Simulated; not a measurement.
Rigid (100) slab of GdMg, space group Pm-3m (No. 221):

```xyz
4
Lattice="3.8340 0.0000 0.0000 0.0000 3.8340 0.0000 0.0000 0.0000 22.7510" Properties=species:S:1:pos:R:3 pbc="T T T"
Mg    1.9170    1.9170    8.5000
Gd    0.0000    0.0000   10.4170
Mg    1.9170    1.9170   12.3201
Gd    0.0000    0.0000   14.1712
```

These are results of an electronic-structure code, DFT PBE, scalar-relativistic, plane waves, PAW, not measurements. Plane waves to 420 eV, a k mesh through Γ of 8×8×1 on the computed 5-atom cell and Gaussian smearing (0.10 eV); collinear spin with starting moments 0.0 7.9 0.0 7.8 1.0 μB. The cell repeats along c with a dipole correction in the vacuum.

An adatom of Li is held over the places (i/4, j/4) of the 1×1 surface cell, counted from the highest atom (Gd), and only its height relaxes; one adatom per 14.7 Å².

Problem. What is the energy landscape, counted from its lowest point?

Solution. Energies in eV:

| i | j=0 | j=1 | j=2 | j=3 |
| --- | --- | --- | --- | --- |
| 0 | 0.57 | 0.48 | 0.34 | 0.48 |
| 1 | 0.48 | 0.37 | 0.21 | 0.37 |
| 2 | 0.34 | 0.21 | 0.00 | 0.21 |
| 3 | 0.48 | 0.37 | 0.21 | 0.37 |

Heights over the highest slab atom in Å:

```csv
i,j=0,j=1,j=2,j=3
0,3.26,3.07,2.76,3.07
1,3.07,2.87,2.54,2.87
2,2.76,2.54,2.16,2.54
3,3.07,2.87,2.54,2.87
```

The slab is thin and held rigid, with forces of up to 0.3 eV/Å left on its atoms, so relaxing it could reorder the places.

The state reached may not be the lowest one. Spin-orbit coupling is left out, which matters for the bands of heavy elements. Without a Hubbard U the f levels lie too near the Fermi level, so gaps, band edges and the localisation of f electrons are unreliable. The CsCl structure is a prototype's; whether GdMg takes it wasn't checked.

Wall times, where recorded: PBE cell relaxation (2 atoms), 13 s; PBE relaxation (7 runs, 4 to 5 atoms), 43 s to 1.8 min each. They ran on 4 threads of Arm Neoverse V1. Launch command: `dft run input.yaml --threads 4 --pin off --max-ram 10240MiB --backend cpu --events-out ev --progress --plain --runs-dir out`. The times give a sense of scale, and aren't a controlled comparison. The hosts were shared, and the program was a development build.
